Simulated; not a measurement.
CdCl2:
```cif
data_Cd3Cl6
_chemical_formula_sum 'Cd3 Cl6'
_space_group_name_H-M_alt 'R-3m :H'
_space_group_IT_number 166
_space_group_name_Hall '-R 3 2"'
_cell_length_a 3.90759
_cell_length_b 3.90759
_cell_length_c 20.24998
_cell_angle_alpha 90.000
_cell_angle_beta 90.000
_cell_angle_gamma 120.000
loop_
_atom_site_label
_atom_site_type_symbol
_atom_site_symmetry_multiplicity
_atom_site_Wyckoff_symbol
_atom_site_fract_x
_atom_site_fract_y
_atom_site_fract_z
_atom_site_occupancy
Cd1 Cd 3 a 0.00000 0.00000 0.00000 1
Cl1 Cl 6 c 0.00000 0.00000 0.26249 1
```
(The calculation used a cell of 3 atoms; values per cell refer to that cell.)

Relaxed with PBE.

Problem. Which orbitals make up the states near the band edges in plane-wave PAW PBE?

Solution. Top 1 eV of the valence band: Cl 3p 95 %. Bottom 1 eV of the conduction band: Cd 5s 63 %, Cl 3p 27 %, Cl 3s 9 %. Projections are on Löwdin-orthogonalised atomic valence shells; empty p or d shells of many metals are not among them.

Problem. Tabulate the density of states.

Solution. States/eV per cell of 3 atoms, in 0.25 eV bins, energy from the valence-band maximum.

```
E (eV)  total  Cl 3p  Cd 4d  Cd 5s
------  -----  -----  -----  -----
-7.85    0.00   0.00   0.00   0.00
-7.60    0.00   0.00   0.00   0.00
-7.35    0.00   0.00   0.00   0.00
-7.10    0.00   0.00   0.00   0.00
-6.85    0.00   0.00   0.00   0.00
-6.60    0.00   0.00   0.00   0.00
-6.35    6.04   0.39   5.64   0.00
-6.10   16.51   0.66  15.72   0.02
-5.85   17.45   0.31  16.96   0.01
-5.60    0.00   0.00   0.00   0.00
-5.35    0.00   0.00   0.00   0.00
-5.10    0.00   0.00   0.00   0.00
-4.85    0.00   0.00   0.00   0.00
-4.60    0.00   0.00   0.00   0.00
-4.35    0.00   0.00   0.00   0.00
-4.10    0.00   0.00   0.00   0.00
-3.85    0.00   0.00   0.00   0.00
-3.60    0.00   0.00   0.00   0.00
-3.35    0.00   0.00   0.00   0.00
-3.10    2.73   1.83   0.08   0.78
-2.85    3.09   2.07   0.08   0.82
-2.60    1.88   1.29   0.05   0.41
-2.35    1.33   1.20   0.02   0.06
-2.10    2.64   2.51   0.05   0.00
-1.85    2.29   2.15   0.06   0.00
-1.60    2.61   2.47   0.05   0.01
-1.35    4.24   4.07   0.05   0.01
-1.10    5.12   4.94   0.06   0.01
-0.85    3.18   3.07   0.05   0.00
-0.60    2.44   2.38   0.03   0.00
-0.35    5.72   5.43   0.26   0.00
-0.10   10.72  10.12   0.56   0.00
0.15     0.00   0.00   0.00   0.00
0.40     0.00   0.00   0.00   0.00
0.65     0.00   0.00   0.00   0.00
0.90     0.00   0.00   0.00   0.00
1.15     0.00   0.00   0.00   0.00
1.40     0.00   0.00   0.00   0.00
1.65     0.00   0.00   0.00   0.00
1.90     0.00   0.00   0.00   0.00
2.15     0.00   0.00   0.00   0.00
2.40     0.00   0.00   0.00   0.00
2.65     0.00   0.00   0.00   0.00
2.90     0.00   0.00   0.00   0.00
3.15     0.00   0.00   0.00   0.00
3.40     0.00   0.00   0.00   0.00
3.65     0.01   0.00   0.00   0.01
3.90     0.12   0.03   0.00   0.08
4.15     0.26   0.07   0.00   0.17
4.40     0.44   0.12   0.00   0.27
4.65     0.79   0.23   0.00   0.49
4.90     3.66   1.07   0.00   2.24
5.15     2.61   0.79   0.00   1.63
5.40     0.10   0.03   0.00   0.07
5.65     0.00   0.00   0.00   0.00
5.90     0.00   0.00   0.00   0.00
6.15     0.00   0.00   0.00   0.00
6.40     0.18   0.00   0.00   0.00
6.65     0.26   0.00   0.00   0.00
6.90     0.71   0.01   0.00   0.01
7.15     1.59   0.02   0.00   0.02
7.40     1.87   0.03   0.00   0.02
7.65     1.39   0.03   0.00   0.02
7.90     1.12   0.02   0.00   0.01
8.15     1.39   0.03   0.00   0.01
8.40     1.60   0.03   0.00   0.01
```

A made-up cell: these elements were put on the sites of a structure type; the Crystallography Open Database files this formula in space group No. 166, but the cells were not matched. Whether it is the stable phase at ambient conditions was not checked. The cell was relaxed with PBE under the symmetry of its start; whether a distortion lowers the energy is not shown. The volume lies over 15 % above that of the usual cell of this phase: another minimum, or an error of the functional. A crystal of weakly bound layers computed without a dispersion correction: the cell and the soft elastic constants depend strongly on that. Spin–orbit coupling is left out wherever it is not named.

Potentials: the later of the program's two PAW sets.
